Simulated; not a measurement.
TaAlB:
```
CELL_PARAMETERS angstrom
      1.65261    -7.27559     0.00000
      1.65261     7.27559     0.00000
      0.00000     0.00000     3.08464
ATOMIC_POSITIONS crystal
  Al 0.70062 0.29938 0.25000
  Al 0.29938 0.70062 0.75000
  B  0.46883 0.53117 0.75000
  B  0.53117 0.46883 0.25000
  Ta 0.08864 0.91136 0.75000
  Ta 0.91136 0.08864 0.25000
```

Relaxed with PBEsol.

Problem. Which orbitals make up the states near the Fermi level in PBEsol in a plane-wave PAW code?

Solution. Within 0.5 eV of the Fermi level: Ta 5d 69 %, Al 3p 16 %, B 2p 7 %. Projections are on Löwdin-orthogonalised atomic valence shells; empty p or d shells of many metals are not among them.

Problem. Tabulate the density of states.

Solution. States/eV per cell of 6 atoms, in 0.25 eV bins, energy from the Fermi level.

```csv
E (eV),total,Ta 5d,B 2p,Al 3p
-7.85,1.20,0.26,0.27,0.25
-7.60,1.04,0.24,0.24,0.21
-7.35,1.29,0.25,0.31,0.27
-7.10,1.42,0.29,0.37,0.29
-6.85,1.64,0.37,0.43,0.33
-6.60,1.58,0.36,0.42,0.31
-6.35,1.33,0.30,0.35,0.27
-6.10,1.48,0.34,0.40,0.30
-5.85,2.25,0.58,0.74,0.36
-5.60,2.25,0.66,0.85,0.26
-5.35,1.88,0.57,0.77,0.19
-5.10,2.33,0.60,1.02,0.30
-4.85,2.33,0.70,0.80,0.45
-4.60,2.04,0.68,0.71,0.37
-4.35,3.04,0.99,1.18,0.56
-4.10,2.44,0.81,0.96,0.44
-3.85,3.24,1.13,1.23,0.63
-3.60,2.98,1.08,0.99,0.71
-3.35,3.43,1.33,1.02,0.86
-3.10,3.33,1.43,0.89,0.83
-2.85,2.36,1.21,0.45,0.58
-2.60,2.69,1.61,0.36,0.57
-2.35,2.66,1.67,0.30,0.51
-2.10,2.02,1.23,0.27,0.35
-1.85,2.77,1.56,0.37,0.57
-1.60,2.91,1.47,0.36,0.72
-1.35,3.24,1.65,0.32,0.80
-1.10,3.11,1.63,0.33,0.79
-0.85,2.29,1.19,0.23,0.54
-0.60,2.49,1.48,0.18,0.52
-0.35,2.72,1.79,0.16,0.50
-0.10,2.21,1.53,0.15,0.36
0.15,1.90,1.35,0.15,0.28
0.40,1.72,1.25,0.13,0.24
0.65,1.61,1.18,0.12,0.21
0.90,1.35,0.91,0.13,0.20
1.15,0.79,0.52,0.08,0.12
1.40,1.33,0.86,0.15,0.20
1.65,1.59,1.06,0.17,0.19
1.90,1.95,1.19,0.22,0.27
2.15,2.48,1.42,0.26,0.39
2.40,2.58,1.46,0.27,0.37
2.65,3.40,1.89,0.35,0.44
2.90,3.37,1.77,0.35,0.39
3.15,4.26,2.24,0.52,0.47
3.40,4.03,1.99,0.40,0.54
3.65,3.43,1.64,0.32,0.47
3.90,4.18,2.08,0.43,0.52
4.15,3.85,1.94,0.41,0.45
4.40,4.28,2.06,0.57,0.61
4.65,4.11,1.87,0.59,0.62
```

Space group Cmcm. The start of the workflow was typed in or built on a structure type; neither database checked (COD, Materials Project) lists it. Its standing as an ambient phase is unchecked. Symmetry was held in the PBEsol relaxation; its stability against distortions is not shown here. No spin polarisation was allowed. Scalar-relativistic: spin–orbit coupling is off unless named, which matters more the heavier the elements.

Potentials: the earlier of the program's two PAW sets. The files were generated under PBE; for other functionals the program regenerates the frozen cores, and for LDA and PBEsol the local potential too.
